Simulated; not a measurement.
An input:

Input:
```yaml
crystal:
  lattice:
    - [-1.9768417371, 1.9768417371, 8.7232522476]
    - [1.9768417371, -1.9768417371, 8.7232522476]
    - [1.9768417371, 1.9768417371, -8.7232522476]
  atoms:
    - { symbol: Zr, position: [0.8816164721, 0.8816164721, 0.0] }
    - { symbol: Zr, position: [0.1183835279, 0.1183835279, 0.0] }
    - { symbol: Ga, position: [0.0, 0.5, 0.5] }
    - { symbol: Ga, position: [0.5, 0.0, 0.5] }
    - { symbol: Ga, position: [0.75, 0.25, 0.5] }
    - { symbol: Ga, position: [0.25, 0.75, 0.5] }
    - { symbol: Ga, position: [0.6234285414, 0.6234285414, 0.0] }
    - { symbol: Ga, position: [0.3765714586, 0.3765714586, 0.0] }
kpoints:
  mp_grid: { grid: [15, 15, 15] }
hamiltonian:
  xc: r2scan
  pseudopotentials: { kind: paw }
scf:
  occupations: { method: gaussian, width: 0.1 }
relax:
  f_tol: 0.01
  max_steps: 60
  cell: { stress_tol: 0.015 }
output: { eigenvalues: true }
```

Question: How many symmetry operations and irreducible k-points will the run report?

Answer: 16 operations, 288 of 3375 k-points.

Question: With a cutoff of 500 eV, how many plane waves at Γ?

Answer: 3455.

It took roughly 17 core-minutes on shared server cores.

Space group I4/mmm. The first step of the workflow began from a Materials Project structure, measured or hypothetical; the Crystallography Open Database files this formula in space group No. 139, but the cells were not matched. Its standing as an ambient phase is unchecked. Symmetry was held in the r²SCAN relaxation; its stability against distortions is not shown here. No spin polarisation was allowed.

Potentials: the later of the program's two PAW sets.

The program is a plane-wave DFT code.
